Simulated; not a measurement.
Consider the following.

YN:
```
CELL_PARAMETERS angstrom
      0.00000     2.44099     2.44099
      2.44099     0.00000     2.44099
      2.44099     2.44099     0.00000
ATOMIC_POSITIONS crystal
  Y  0.00000 0.00000 0.00000
  N  0.50000 0.50000 0.50000
```

This is the HSE06-relaxed structure.

Problem. All from plane-wave PAW HSE06, unless another level is named. Give the Bader charges.

Solution. Y +1.99, N -1.99 e.

Space group Fm-3m (rock salt). The cell was relaxed with HSE06 under the symmetry of its start. No spin polarisation was allowed.

Potentials: the later of the program's two PAW sets.
